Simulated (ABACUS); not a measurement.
A self-consistent single point of Pt (P1, 4 atoms in the cell; from Materials Project mp-126, changed as shown).

```yaml
crystal:
  lattice:
    - [3.94315, 0.00000, 0.00000]
    - [0.00000, 3.94315, 0.00000]
    - [0.00000, 0.00000, 3.94315]
  atoms:
    - { symbol: Pt, position: [0.00207, 0.99855, 0.99825] }
    - { symbol: Pt, position: [0.99474, 0.49055, 0.49550] }
    - { symbol: Pt, position: [0.49930, 0.00332, 0.49394] }
    - { symbol: Pt, position: [0.50389, 0.50758, 0.01231] }
```

Level of theory: LDA (PW92), numerical atomic orbitals SZP (confined pseudo-atomic orbitals with Gaussian additions; energy shift 0.01 Ry), PseudoDojo 0.4 standard norm-conserving LDA (tails mended) pseudopotentials in ABACUS.

ABACUS settings:

* **basis**: SZP numerical atomic orbitals, energy shift 0.01 Ry
* **KPT**: Gamma 8 8 8 0 0 0
* **basis_type**: lcao
* **dft_functional**: PWLDA
* **ecutwfc**: 100 Ry
* **smearing_method**: fd
* **smearing_sigma**: 0.00734986 Ry
* **potentials**: PseudoDojo 0.4 standard norm-conserving LDA (tails mended)
* **symmetry**: 1
* **symmetry_prec**: 1e-05
* **ks_solver**: scalapack_gvx
* **scf_nmax**: 100
* **scf_thr**: 1.0e-07
* **mixing_type**: broyden
* **mixing_beta**: 0.4

Task: Estimate, at this level of theory: pressure and largest force (vector length).

Result: The run gave:

| Property | Result |
|---|---|
| Pressure | -9.08 GPa |
| Largest force (vector length) | 0.947 eV/Å |

For comparison: a first run was changed to give this one (atoms moved at random), and from it to this one the free energy goes up by 13.3 meV/atom, the pressure goes from -9.58 to -9.08 GPa and the largest force goes from under 0.1 to 0.95 eV/Å.

The atom-centred basis is finite, which shifts total energies, pressures and forces against plane waves. A single-zeta basis is rough, for pressures and forces above all. The structure comes from a collection of computed structures, made at another level of theory; the collection holds predicted forms beside known ones.

Cost on one core: very roughly 29 core-seconds.

The atomic orbitals were generated for these runs; they are not ABACUS's published sets and were checked against plane waves on a few crystals only.

“Tails mended”: in these copies of the files the far tail of each local potential was reset to the Coulomb form.
